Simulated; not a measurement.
hypothetical VN (zinc blende)

```xyz
2
Lattice="0.0000 2.1914 2.1914 2.1914 0.0000 2.1914 2.1914 2.1914 0.0000" Properties=species:S:1:pos:R:3 pbc="T T T"
N      3.2871     3.2871     3.2871
V      0.0000     0.0000     0.0000
```

The relaxed cell is deformed in two ways at once: its volume V is scaled, and at that volume it is stretched along z (the c axis of the conventional cell) so that c/a changes. Fractional atomic positions are held.

The numbers are results of PBEsol (plane waves to 420 eV, PAW, scalar-relativistic), not measurements. k mesh 18×18×18 (Γ-centred), Fermi-Dirac smearing 0.05 eV. Stress and pressure are positive under compression. With partly filled bands, the response to shear is sensitive to the k mesh, so small differences along c/a are uncertain. VN is run without spin polarisation. VN was placed on the zincblende prototype; in this space group it isn't among the measured cells at hand, so it is a hypothetical phase, unless it forms under other conditions; the measured ambient cells at hand have space group No. 225. VN was relaxed with its symmetry unable to fall.

At one point of the scan the stress tensor (GPa) is:

```
   -1.8      0.0      0.0
    0.0     -1.8      0.0
    0.0      0.0      3.1
```

Which point is it?
A) V/V₀ = 1.027, (c/a)/(c/a)₀ = 0.960
B) V/V₀ = 1.053, (c/a)/(c/a)₀ = 0.987
C) V/V₀ = 1.080, (c/a)/(c/a)₀ = 1.013
D) V/V₀ = 1.000, (c/a)/(c/a)₀ = 0.960

D, V/V₀ = 1.000, (c/a)/(c/a)₀ = 0.960

(Under strain, the slope of the energy per volume gives the stress and its curvature an elastic modulus.)
